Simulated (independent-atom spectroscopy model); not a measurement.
Simulated for a thin foil from relativistic binary-encounter-Bethe cross sections with tabulated yields, Coster-Kronig feeding and branching; no absorption or detector response. Only a fixed set of main lines is modelled (Kα, Kβ; from Sc Lℓ, Lη, Lα, Lβ1-4,6,15, Lγ1-3; from Gd Mα and Mβ, which are rough), and Siegbahn partners within 80 eV are merged at their weighted mean. Lines under 0.5 % are left out. Conditions: 60 keV beam, spectrum up to 40 keV.

Problem. Every element of the compound shows at least one peak. Which elements are present, and in what ratio?

```
energy (keV)  relative intensity
       2.905                0.86
       3.045                 1.6
       3.272                0.53
       3.286                22.9
       3.443                43.7
       3.485                 3.8
       3.487                 8.9
       3.559                 2.3
       3.663                18.4
       3.714                 2.5
       3.734                 7.6
       3.780                 1.3
       3.905                 5.2
       3.922                 1.0
       3.936               100.0
       4.132                 2.2
       4.221                44.5
       4.292                18.1
       4.371                0.81
       4.376                 1.5
       4.508                14.0
       4.803                 6.4
       5.065                 3.9
      24.002                 1.1
      24.210                 2.0
      25.044                 1.9
      25.271                 3.6
      27.263                0.56
      28.317                 3.3
      28.471                 1.0
      28.612                 6.1
      32.276                 1.8
```

In this model the signal per atom, relative to the largest, is 1.00 for the peak at 3.286, 0.954 for the peak at 3.443, 0.873 for the peak at 3.936.

Solution. InSn₂I₅. Assignments: 2.905 In Lℓ, 3.045 Sn Lℓ, 3.272 Sn Lη, 3.286 In Lα1,2, 3.443 Sn Lα1,2, 3.485 I Lℓ, 3.487 In Lβ1, 3.559 In Lβ3,4, 3.663 Sn Lβ1, 3.714 In Lβ2,15, 3.734 Sn Lβ3,4, 3.780 I Lη, 3.905 Sn Lβ2,15, 3.922 In Lγ1, 3.936 I Lα1,2, 4.132 Sn Lγ1, 4.221 I Lβ1, 4.292 I Lβ3,4, 4.371 I Lβ6, 4.376 Sn Lγ2,3, 4.508 I Lβ2,15, 4.803 I Lγ1, 5.065 I Lγ2,3, 24.002 In Kα2, 24.210 In Kα1, 25.044 Sn Kα2, 25.271 Sn Kα1, 27.263 In Kβ1,3, 28.317 I Kα2, 28.471 Sn Kβ1,3, 28.612 I Kα1, 32.276 I Kβ1,3. Intensity over signal per atom gives In 22.9/1.00 ≈ 23, Sn 43.7/0.954 ≈ 46, I 100.0/0.873 ≈ 110, in the ratio 1 : 2 : 5.
